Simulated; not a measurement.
# Formation energy of PaIn in the CrB-type structure

Method: PBE, scalar-relativistic; collinear spin; PAW, 420 eV, 12×12×8 k-mesh, Gaussian smearing of 0.05 eV. The datasets are the program's generated set soft_2.

The start was a prototype's sites filled with these elements, not a measured cell.

It takes space group Cmcm (No. 63, orthorhombic). The conventional cell has a = 3.182 Å, b = 12.948 Å, c = 4.911 Å, α = 90.00°, β = 90.00°, γ = 90.00°. Pa (site symmetry m2m) has 6 Pa at 3.18 to 3.33 Å and 7 In at 3.23 to 3.61 Å as nearest neighbours. In (site symmetry m2m) has 4 In at 2.93 to 3.18 Å and 5 Pa at 3.23 to 3.36 Å as nearest neighbours. (Shells end 15 % past the nearest neighbour.)

The elements were computed in their standard states with the same datasets, cutoff and functional (metals past bismuth relaxed, though not below 94.5 % of their measured volumes, the rest of the way estimated from pressure and bulk modulus). Total energies depend on the potentials used, so only differences within one code and one set of settings carry meaning.

Energy of the relaxed cell (4 atoms, smearing extrapolated to zero): -38491.188 eV. Elements, in eV/atom: Pa -13647.811, In -5597.847.

Question: What is the formation energy?

Answer: [-38491.188 − (2 × -13647.811 + 2 × -5597.847)] / 4 = 0.03 eV/atom, or 3 kJ per mole of atoms.

The value is for 0 K, without zero-point energy. A positive value means that this structure is unstable even against the elements at this level.

No spin–orbit coupling, a notable omission for heavy elements. The run wasn't fully tested for a lower electronic state. The starting moments died out; a magnetic state reached from other starts isn't excluded.

The run behind this (4 atoms in its input, 2 SCF iterations) took 1.9 min of wall time on 2 threads (processor not recorded). The program was a development build.
